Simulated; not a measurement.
Property card for two-dimensional BC$_{2}$

BC₂:
```yaml
crystal:
  lattice:
    - [3.75176, 0.00000, 0.00000]
    - [0.00000, 3.75176, 0.00000]
    - [0.00000, 0.00000, 29.00000]
  atoms:
    - { symbol: B, position: [0.00000, 0.00000, 0.50000] }
    - { symbol: B, position: [0.50000, 0.50000, 0.50000] }
    - { symbol: C, position: [0.12365, 0.62365, 0.52671] }
    - { symbol: C, position: [0.87635, 0.37635, 0.52671] }
    - { symbol: C, position: [0.62365, 0.87635, 0.47329] }
    - { symbol: C, position: [0.37635, 0.12365, 0.47329] }
```
Free-standing layer in the xy plane with vacuum along z and no interaction between images.

Method: PBE in a plane-wave PAW code. Lattice and atoms are relaxed at this level; other levels are named.

### Structure

- In-plane lattice: a = 3.752 Å
- Distance between the outermost nuclei: 1.55 Å

### Electronic structure

Electronic character: metallic
Work function: 6.30 eV

### Phonons

- Highest zone-centre frequency: 193.3 meV
- Dynamical stability at Γ: unstable, down to 342i cm⁻¹

Space group P-42_1m (buckled pentagonal (penta-graphene)-type). The layer was typed in or built on a layer type; whether it exists free-standing was not checked. The PBE relaxation kept the symmetry of its start. As this level gives no gap, phonon frequencies hold no LO–TO term and depend on the k-mesh and smearing (Fermi–Dirac, 0.1 eV here).

Potentials: the later of the program's two PAW sets.
